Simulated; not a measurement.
Task: Free-standing sheets of W2CCl2, M2XT2 MXene (fcc sites)-type layer and Ti2CO2, M2XT2 MXene (fcc sites)-type layer are relaxed with DFT-r²SCAN+D4 with PAW potentials, and their levels computed with HSE06. Aligned at the vacuum level, what band offsets and what type of junction result?

Result: W2CCl2: VBM -4.17, CBM -3.67 eV; Ti2CO2: VBM -6.21, CBM -5.16 eV. Valence offset 2.04 eV (W2CCl2 higher), conduction offset 1.49 eV (Ti2CO2 lower): type III (broken gap).

Mismatch of the primitive lattice constants: 3.367 against 3.014 Å, 11.7 %.

Natural alignment of Kohn–Sham levels: no interface dipole, strain or quasiparticle shift.

All cells were relaxed under the symmetry of their starts (and spin orders); stability against distortions was not tested throughout. Rows with no word on spin ran without spin polarisation. Spin–orbit coupling is left out wherever it is not named. Constructed layers (a layer type filled with these elements): W2CCl2, M2XT2 MXene (fcc sites)-type layer; Ti2CO2, M2XT2 MXene (fcc sites)-type layer.

Potentials: the later of the program's two PAW sets.
